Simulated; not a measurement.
CoPt (L1₀ or tetragonal B2) was relaxed and computed twice (plane waves, PAW), once with PBEsol and once with r²SCAN.

```tsv
	run 1	run 2
cell	a = 2.676 Å, b = 2.676 Å, c = 3.730 Å, α = 90.00°, β = 90.00°, γ = 90.00°	a = b = 2.6583 Å, c = 3.6633 Å, α = β = γ = 90.00°
ΔH_f (eV/atom)	-0.14	-0.07
B₀ by P(V) fit (GPa)	228	251
spin order and moments (μB)	ferromagnetic; net 1.22 per atom; largest site about 2.1	ferromagnetic; net 1.10 per atom; largest site about 1.8
```

Which run used which functional?

Run 1 is r²SCAN, run 2 is PBEsol.

Spin orders computed, not proven ground states: CoPt, L1₀ or tetragonal B2 with r²SCAN ferromagnetic; CoPt, L1₀ or tetragonal B2 with PBEsol ferromagnetic. All cells were relaxed under the symmetry of their starts (and spin orders); stability against distortions was not tested throughout. Spin–orbit coupling is left out wherever it is not named.

Potentials: the later of the program's two PAW sets.

The program is a plane-wave DFT code.

Formation energies count from the lowest solids of the elements computed at the same level, not from gases.
